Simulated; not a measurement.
## HfOs: stiffness from a series of strains

```
CELL_PARAMETERS angstrom
3.23900 0.00000 0.00000
0.00000 3.23900 0.00000
0.00000 0.00000 3.23900
ATOMIC_POSITIONS crystal
Hf 0.00000 0.00000 0.00000
Os 0.50000 0.50000 0.50000
```

Atoms are numbered in the order listed.

The cell comes from COD entry 1523505, which wasn't checked; take it as a given geometry.

Spin–orbit coupling is left out, though it moves levels of the heavy atoms by tenths of an eV or more.

The calculation used DFT, PBEsol, all-electron LAPW, scalar-relativistic.

Sampling and basis: a Γ-centred 10×10×10 k mesh, Fermi–Dirac smearing of 0.05 eV, basis error target 1 meV/atom, no spin polarisation.

The strain is applied along the Cartesian axes of the cell as listed (the other components stay zero). Fractional coordinates are held (clamped ions).

σ is the change of stress from the unstrained cell, whose pressure is -3.53 GPa (positive in compression); in σ tension is positive, so slopes are stress–strain coefficients at that pressure. In a metal the k mesh adds noise.

Only quantities that a quadratic follows smoothly over the whole series are listed; rougher ones are left out.

```
    εzz  σzz (GPa)  σxx (GPa)
-0.0200      -8.87      -2.68
-0.0100      -4.26      -1.30
 0.0000       0.00       0.00
 0.0200       7.71       2.37
```

**Question.** Fit the series and read off the stiffness at zero strain.

**Answer.** Least-squares fits y = p0 + p1 x + p2 x² to the rows give σzz (GPa): p1 = 414, p2 = -1500; σxx (GPa): p1 = 126, p2 = -390. So C11 = 414 GPa and C12 = 126 GPa, which gives B = (C11 + 2 C12)/3 = 222 GPa.

**Question.** One run, at εzz = 0.0100, is withheld. Predict its row.

**Answer.** The fits give 4.01, 1.22; the run gave 3.97, 1.22.

Timing: 5 timed runs behind this (inputs of 2 atoms) needed 20 to 33 s of wall time each (median 31 s), on one thread of AMD EPYC 9R45 (Zen 5). Launch command: `dft run input.yaml --threads 1 --pin off --max-ram 3072MiB --backend cpu --events-out ev --progress --plain --runs-dir out`. The hosts were shared, so the times are rough. The program was a development build.
